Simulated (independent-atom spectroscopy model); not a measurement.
**X-ray reflectivity of AlAs / Si**

Calculated: specular X-ray reflectivity by Parratt recursion with Névot-Croce roughness and Henke factors; no beam divergence or background; θ is the grazing angle of incidence, not 2θ. Photon energy 8047.8 eV; layers from the top.

| layer | density (g/cm³) | thickness (nm) | roughness of its top (nm) |
| --- | --- | --- | --- |
| AlAs | 3.49 | 4.34 | 0.14 |
| Si | 2.33 | substrate | 0.52 |

```tsv
θ (°)	log₁₀ R
0.1	-0.01
0.15	-0.02
0.2	-0.04
0.25	-0.71
0.3	-1.15
0.35	-1.44
0.4	-1.68
0.45	-1.88
0.5	-2.07
0.55	-2.25
0.6	-2.43
0.65	-2.60
0.7	-2.78
0.75	-2.95
0.8	-3.12
0.85	-3.30
0.9	-3.46
0.95	-3.61
1	-3.73
1.05	-3.83
1.1	-3.90
1.15	-3.94
1.2	-3.98
1.25	-4.00
1.3	-4.03
1.35	-4.06
1.4	-4.10
1.45	-4.14
1.5	-4.20
1.55	-4.26
1.6	-4.32
1.65	-4.40
1.7	-4.47
1.75	-4.55
1.8	-4.64
1.85	-4.72
1.9	-4.79
1.95	-4.86
2	-4.91
2.05	-4.96
2.1	-5.00
2.15	-5.03
2.2	-5.06
2.25	-5.08
2.3	-5.11
2.35	-5.13
2.4	-5.16
2.45	-5.19
2.5	-5.23
2.55	-5.27
```

The reflectivity stays below one half from 0.25° on. Away from its ends the grid shows no minima deeper than 0.02 in log₁₀ R, and log₁₀ R is -5.3 at 2.55°.
